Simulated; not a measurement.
**A decomposition energy, worked out: ScIn4**

Level of theory: DFT PBE, scalar-relativistic, plane waves, PAW. All cells share a 420 eV cutoff and Γ-centred k meshes spaced at most about 0.3 Å⁻¹ (about 0.25 or finer for metals, 2π included). No spin polarisation.

The zero of energy is the elements' standard structures at the same level; no fitted shifts are applied.

All energies are static (0 K, no zero-point motion).

A trial structure of ScIn4 (reached from: random cell; relaxed: space group P-43m (No. 215), a = 5.426 Å) has a formation energy of 0.232 eV/atom. At its composition the lowest mixture among the elements and 5 reference phases computed alike (others may be missing) consists of these:

```json
{"phase": "In (solid)", "source": "element", "ΔE_f (eV/atom)": "-0.002"}
{"phase": "ScIn3 (Pm-3m)", "source": "Materials Project", "ΔE_f (eV/atom)": "-0.307"}
```

The lowest database cell of In (-0.002) lies slightly below the reference, hence the non-zero entry.

Q: Write the balanced decomposition and find its energy per atom, per formula unit and per mole of formula units.

A: Balancing Sc and In gives ScIn4 → In + ScIn3. The left side holds 5 atoms, and the products take 1/5 (In) and 4/5 (ScIn3) of them. The mixture therefore lies at 1/5 × (-0.002) + 4/5 × (-0.307) = -0.246 eV/atom. The reaction energy is -0.246 − (0.232) = -0.478 eV/atom. Times 5 atoms that is -2.390 eV per ScIn4, and times 96.485 it is -231 kJ per mole of ScIn4. Decomposition is downhill, so the trial structure is unstable against this mixture.
